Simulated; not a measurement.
AlPt:
```xyz
8
Lattice="4.8685 0.0000 0.0000 0.0000 4.8685 0.0000 0.0000 0.0000 4.8685" Properties=species:S:1:pos:R:3 pbc="T T T"
Al     4.1098     4.1098     4.1098
Al     3.1929     0.7587     1.6756
Al     1.6756     3.1929     0.7587
Al     0.7587     1.6756     3.1929
Pt     0.7497     0.7497     0.7497
Pt     1.6846     4.1188     3.1839
Pt     3.1839     1.6846     4.1188
Pt     4.1188     3.1839     1.6846
```

Relaxed with PBEsol. Special points in fractions of this cell's reciprocal vectors: Γ (0.000, 0.000, 0.000); X (0.000, 0.500, 0.000); M (0.500, 0.500, 0.000); R (0.500, 0.500, 0.500); X1 (0.500, 0.000, 0.000).

### Question
List the band energies nearest the Fermi level at these points for PBEsol (plane waves, PAW).

### Answer
In eV from the Fermi level; about four levels below and three above (degenerate sets whole), none deeper than 8.9 eV; points with the same levels are listed once.

| k | below | above |
|---|---|---|
| Γ | -1.75 -1.75 -1.75 -0.21 -0.21 -0.21 | 4.23 4.23 4.23 |
| X | -1.51 -1.51 -0.70 -0.70 | 1.24 1.24 2.73 2.73 |
| M | -2.42 -2.42 -2.21 -2.21 | 0.35 0.35 1.31 1.31 |
| R | -0.81 -0.81 -0.81 -0.81 | 6.51 6.51 6.51 6.51 |

Space group P2_13. The workflow started from a Materials Project entry (that database holds measured and hypothetical structures alike); the Crystallography Open Database copy checked does not list it. This is the FeSi (B20) structure type, in which Al and Pt order on separate sites; with both taken as one species the cell would have nearly the higher symmetry Pa-3. Whether it is the stable phase at ambient conditions was not checked. The PBEsol relaxation kept the symmetry of its start; whether a distortion lowers the energy is not shown. The run is not spin-polarised. Spin–orbit coupling is left out wherever it is not named.

Potentials: the later of the program's two PAW sets.
